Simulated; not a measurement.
Y2MgS4: do the settings matter for the field gradients?

Cell: a Materials Project structure (computed, not necessarily an observed phase), taken as it stands.

Space group Cmc2_1 (No. 36); a = 3.7835, b = 12.4773, c = 12.8446 Å.

```csv
site,Wyckoff,site symmetry,x,y,z
Y1,4a,m..,0.5000,0.1181,0.2154
Y3,4a,m..,0.5000,0.3622,0.4174
Mg,4a,m..,0.5000,0.3737,0.0539
S7,4a,m..,0.5000,0.7107,0.3649
S9,4a,m..,0.5000,0.0118,0.0041
S11,4a,m..,0.5000,0.7385,0.1043
S13,4a,m..,0.5000,0.4630,0.2320
```

One atom of each set is listed; the run and its k-mesh use a cell of 14 atoms with edges of 6.52, 6.52, 12.84 Å.

Reference run. Method: Kohn–Sham DFT, PBE, plane waves and PAW (field gradients read without the response of the frozen cores, which leaves them typically 4 to 6 % off), scalar-relativistic, 420 eV cutoff, Γ-centred 8×8×3 k-points, Fermi–Dirac smearing 0.02 eV.

Task: The input is changed as follows: `kpoints.mp_grid.shift`: not typed → [0.5, 0.5, 0.5]; `hamiltonian.xc`: pbe → revpbe; `scf.occupations.width`: 0.02 → 0.025. What happens to V_zz (10²¹ V/m²) and η?

Result: 

```tsv
site	V_zz reference	η reference	V_zz changed	η changed
Y1	6.59	0.71	6.52	0.72
Y3	-2.87	0.01	-2.84	0.00
Mg	-0.61	0.24	-0.61	0.24
S7	-2.24	0.10	-2.35	0.12
S9	-0.27	0.15	-0.29	0.12
S11	-4.40	0.16	-4.35	0.16
S13	1.18	0.34	1.22	0.31
```

The largest change of V_zz is on S7, from -2.24 to -2.35. In per cent, |V_zz| changes by -1 on Y, -1 on Mg, -1 to +5 on S (all sites that start above 0.5). On S9 V_xx and V_yy change places (or their axes turn by over 50°), so the two values of η hide a larger change. SCF iterations: 6 and 6.

On the reference run: Without spin–orbit coupling (the program notes it for Y) the gradients can shift by some per cent, and by up to a factor of two, as the program warns.

Run times: two timed runs behind this (inputs of 14 atoms) took 50 s of wall time each, on one thread of AMD EPYC 9R14 (Zen 4). Launch command: `dft run input.yaml --threads 1 --pin off --max-ram 3072MiB --backend cpu --events-out ev --progress --plain --runs-dir out`. The hosts were shared, so the times are rough. The program was a development build.
